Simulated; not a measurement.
The relaxed structure here is a generated cell of NbAs: the first start was made by a random draw of sites in a space group, and the end was not matched to a known phase here, so it may be hypothetical.

A relaxed structure of NbAs. Calculation: r2SCAN (plane waves to 500 eV, PAW, scalar-relativistic).

```
CELL_PARAMETERS angstrom
      0.00000     3.24870     3.24870
      3.24870     0.00000     3.24870
      3.24870     3.24870     0.00000
ATOMIC_POSITIONS crystal
  As 0.00000 0.00000 0.00000
  As 0.25000 0.25000 0.25000
  Nb 0.75000 0.75000 0.75000
  Nb 0.50000 0.50000 0.50000
```

Find the space group and the Wyckoff positions (tolerance 0.01 Å).

Space group Fd-3m, origin choice 1 (No. 227); a = b = c = 6.4974 Å, α = β = γ = 90.00°

| atom | site | symmetry | x | y | z |
|---|---|---|---|---|---|
| As | 8b | -43m | 0.5000 | 0.5000 | 0.5000 |
| Nb | 8a | -43m | 0.0000 | 0.0000 | 0.0000 |

This is the AFLOW prototype AB_cF16_227_a_b (B32, as in NaTl).

Give the shortest distances between elements (the closest pairs, up to four, under 3.6 Å).

As–Nb 2.81 Å; Nb–Nb 2.81 Å; As–As 2.81 Å.

* **Volume per atom**: 17.14 Å³
* **Density**: 8.13 g/cm³
* **Band gap**: no gap (metallic)
* **Density of states at the Fermi level**: about 0.17 states/eV/atom (0.05 eV Fermi–Dirac broadening, 12×12×12 k-mesh)

No spin polarisation in the result.

The run could not lose the symmetry of its start: the end is stationary, and may be a saddle point rather than a minimum.

All atoms sit on sites fixed by symmetry, so only the cell could relax.
